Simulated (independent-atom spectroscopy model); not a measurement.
# BaTlVO₄: X-ray fluorescence

Material: BaTlVO₄, density 5.914 g/cm³ (from a DFT-relaxed cell). Calculated with the Sherman equation for a thick sample under monochromatic light: primary fluorescence only, ideal detector. Only a fixed set of main lines is modelled (Kα, Kβ; from Sc Lℓ, Lη, Lα, Lβ1-4,6,15, Lγ1-3; from Gd Mα and Mβ, which are rough), and Siegbahn partners within 80 eV are merged at their weighted mean. Lines under 1 keV or 0.3 % are left out.

Input settings:

```yaml
task: "xrf"
elements: ["Ba", "Tl", "V", "O"]
counts: [1, 1, 1, 4]
density: 5.914   # g/cm^3
photon_energy: 30.0   # keV
incidence_angle: 45   # deg
take_off_angle: 45   # deg
```

Conditions: 30 keV photons, incidence 45°, take-off 45° from the surface.

```tsv
energy (keV)	assignment	relative intensity	depth (μm)
2.270	Tl Mα1,2	2.0	1.1
2.362	Tl Mβ	1.3	1.2
4.465	Ba Lα1,2	1.5	2.2
4.827	Ba Lβ1	1.1	2.6
4.897	Ba Lβ3,4	0.90	2.7
4.950	V Kα1,2	2.6	2.8
5.157	Ba Lβ2,15	0.32	3.0
5.427	V Kβ1,3	0.32	2.6
8.953	Tl Lℓ	4.2	6.5
10.172	Tl Lα2	11.1	8.7
10.268	Tl Lα1	100.0	8.9
10.994	Tl Lη	2.0	10
11.812	Tl Lβ6	1.9	12
11.931	Tl Lβ4	11.3	12
12.213	Tl Lβ1	92.8	13
12.269	Tl Lβ2,15	31.4	13
12.390	Tl Lβ3	13.7	13
14.291	Tl Lγ1	17.5	12
14.625	Tl Lγ2	3.0	13
14.738	Tl Lγ3	3.0	11
```

The depth is the 1/e sampling depth of each line in this geometry.

No peak is listed for O: its lines are not excited, lie outside the range or fall under the cut.
